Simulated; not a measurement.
BeF₂ in space group P3_121 (No. 152; Be on 3a, F on 6c) at seven volumes, PBEsol (plane waves, PAW), shape and atoms relaxed at each. One row is withheld.

```csv
V (Å³/atom),P (GPa),gap on the k-mesh (eV)
10.314,2.32,8.68
10.654,?,?
10.994,0.62,8.47
11.334,0.01,8.38
11.674,-0.48,8.30
12.014,-0.95,8.22
12.354,-1.15,8.14
```

### Question
Fit the shown pressures and predict the withheld one.

### Answer
P = (3/2)B₀(x^(7/2) − x^(5/2))[1 + (3/4)(B′ − 4)(x − 1)] with x = (V₀/V)^(2/3). Least squares on the six rows gives V₀ = 11.333 Å³/atom, B₀ = 18.3 GPa, B′ = 6.46. At V = 10.654, x = 1.0420 and P = 1.38 GPa. The run itself gave 1.38 GPa.

### Question
Do the same for the gap.

### Answer
A parabola in y = ln(V/V₀) gives E_g = 8.38 + (-3.0)y + (2)y² eV; at y = -0.0618 that is 8.57 eV. The run gave 8.57 eV.

The workflow started from a Materials Project entry (that database holds measured and hypothetical structures alike); the Crystallography Open Database files this formula in space group No. 152, but the cells were not matched. Its standing as an ambient phase is unchecked. Symmetry was held in the PBEsol relaxation; whether a distortion lowers the energy is not shown.

Potentials: the earlier of the program's two PAW sets. The files were generated under PBE; for other functionals the program regenerates the frozen cores, and for LDA and PBEsol the local potential too.
